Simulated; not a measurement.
⁹⁵Mo NMR of the central transition in MoS2 at a changed volume

Cell: an entry of the Crystallography Open Database (COD), relaxed with PBE at fixed cell and then changed (volume scaled by 0.96, ions relaxed).

```
Mo S
1.0
     3.09756    0.00000    0.00000
    -1.54878    2.68257    0.00000
     0.00000    0.00000   12.36065
Mo S
2 4
Direct
  0.33333 0.66667 0.25000
  0.66667 0.33333 0.75000
  0.33333 0.66667 0.62170
  0.66667 0.33333 0.12170
  0.33333 0.66667 0.87830
  0.66667 0.33333 0.37830
```

Sites (sets of like atoms) are named by element and the number of their first atom in this list.

Computed with an electronic-structure code: DFT, PBE, plane waves and PAW, scalar-relativistic, collinear spin, 420 eV cutoff, Γ-centred 16×16×4 k-points, Fermi–Dirac smearing 0.02 eV. Start moments as typed (μB): 2 on each Mo, none on the rest.

⁹⁵Mo has I = 5/2 and Q = -22.00 mb (Pyykkö 2018); at 21.1 T its Larmor frequency is ν₀ = 58.8 MHz (from the bare nuclear moment; shielding lowers the observed one by a per cent or two). Only the quadrupole interaction is simulated: positions count from each site's isotropic chemical shift, and J coupling is left out, as are shift anisotropy and dipolar coupling, which fast spinning averages.

**Question.** Simulate the second-order pattern (fast magic-angle spinning, Gaussian broadening 0.08 kHz) of site Mo (6 S at 2.39 Å).

**Answer.** The calculation gives C_Q = 3.50 MHz and η = 0.00, so ν_Q = 0.524 MHz and the centre of gravity lies at -21.2 ppm (-1.25 kHz).

| offset (kHz) | height |
| --- | --- |
| -3.226 | 0 |
| -3.099 | 4 |
| -2.972 | 6 |
| -2.844 | 6 |
| -2.717 | 6 |
| -2.590 | 7 |
| -2.462 | 7 |
| -2.335 | 7 |
| -2.208 | 7 |
| -2.081 | 8 |
| -1.953 | 81 |
| -1.826 | 73 |
| -1.699 | 53 |
| -1.571 | 47 |
| -1.444 | 44 |
| -1.317 | 43 |
| -1.189 | 43 |
| -1.062 | 45 |
| -0.935 | 48 |
| -0.808 | 53 |
| -0.680 | 64 |
| -0.553 | 100 |
| -0.426 | 87 |
| -0.298 | 0 |

An axis of threefold or higher order runs through Mo, so V_zz lies along it and η is zero.

Without spin–orbit coupling (the program notes it for Mo) the gradients can shift by some per cent, and by up to a factor of two, as the program warns. At this changed cell the PBE pressure is 7 GPa. The start moments die out, and the run ends without spin.

The relaxation (4 steps) took 37 s of wall time (37 s of CPU time) and 0.88 GiB at its peak, on 1 thread of AMD EPYC 9R45 (Zen 5) (x86_64; 16 cores open to the job, memory cap 3.0 GiB, no GPU), a shared host with a load of 0.2 a core.
